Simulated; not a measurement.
LuIn₃:
```
CELL_PARAMETERS angstrom
      4.61081     0.00000     0.00000
      0.00000     4.61081     0.00000
      0.00000     0.00000     4.61081
ATOMIC_POSITIONS crystal
  Lu 0.00000 0.00000 0.00000
  In 0.00000 0.50000 0.50000
  In 0.50000 0.00000 0.50000
  In 0.50000 0.50000 0.00000
```

Relaxed with PBE. Special points in fractions of this cell's reciprocal vectors: Γ (0.000, 0.000, 0.000); X (0.000, 0.500, 0.000); M (0.500, 0.500, 0.000); R (0.500, 0.500, 0.500).

Question: List the band energies nearest the Fermi level at these points for PBE (plane waves, PAW).

Answer: In eV from the Fermi level; about four levels below and three above (degenerate sets whole), none deeper than 8.9 eV; points with the same levels are listed once.

```csv
k,below,above
Γ,-2.83 -2.83 -1.70 -1.70 -1.70,1.87 2.23 2.23 2.23
X,-1.40 -1.40 -1.38 -0.94,1.26 1.26 1.27
M,-5.39 -5.39 -4.17 -0.29 -0.29,1.25 1.90 2.06
R,-3.69 -2.63 -2.63 -2.63,0.42 3.21 3.21
```

Space group Pm-3m (Cu3Au type). The workflow started from an entry of the Crystallography Open Database (COD). Whether it is the stable phase at ambient conditions was not checked. The cell was relaxed with PBE under the symmetry of its start; whether a distortion lowers the energy is not shown. Spin–orbit coupling is left out wherever it is not named.

Potentials: the later of the program's two PAW sets.
